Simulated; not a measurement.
What DFT gives for La₂MgCu₂

```xyz
10
Lattice="8.1162 -0.0498 -0.1248 -0.0498 8.0860 -0.0420 -0.0624 -0.0210 3.9875" Properties=species:S:1:pos:R:3 pbc="T T T"
Cu    2.9896    7.1051    3.8193
Cu    0.9751    2.9827    3.7998
Cu    4.9681    0.9717   -0.0454
Cu    7.0828    4.7922    0.0084
La    1.3450    5.4809    1.9520
La    2.5050    1.3470    1.8579
La    6.6234    2.4181    1.7564
La    5.3093    6.6304    1.5006
Mg    0.0439    7.9722    3.8375
Mg    3.9133    4.0711    3.8375
```

Level: a composed functional ({exchange: r2scan, correlation: pbesol}), no spin polarisation; 500 eV; 3×3×5 (shifted by 0, 0.5, 0.5 steps) mesh; fermi-dirac occupations (width 0.1 eV); the program, fixed geometry.

(1) What happens at the Fermi level?

(2) How is the charge shared?

(3) Which atom feels the largest force, and which way?

(4) What do density and ELF say about some of the short contacts?

Origin: a strained cell with displaced atoms, so it need not be a known compound. Caveats: the k mesh is coarse if the cell is a metal; f levels without a U or exact exchange are poorly placed.

## Answers

(1) It is a metal, with about 8.9 states/eV a cell as the mean within 0.25 eV of the Fermi level, mostly La d (64 %).

(2) Bader charges in e: La +1.20 to +1.26, Mg +0.47 to +0.68, Cu -1.68 to -1.41. In the mean La gives up most and Cu takes most.

(3) The largest is on La8: 0.97 eV/Å, components (0.54, 0.12, 0.80). It makes 154° with the line to a nearest neighbour, Cu1 at 2.85 Å, pointing away from it.

(4) Cu–Cu at 2.69 Å: least valence density 0.24 e/Å³ and ELF 0.32 there. Cu–La at 2.84 Å: least valence density 0.25 e/Å³ and ELF 0.21 there. Cu–Mg at 3.07 Å: least valence density 0.14 e/Å³ and ELF 0.34 there. These are pseudo-fields; inside the PAW spheres they differ from the all-electron ones.

The run behind this (10 atoms in its input) took 6 min on one thread (processor not recorded). The program was a development build.
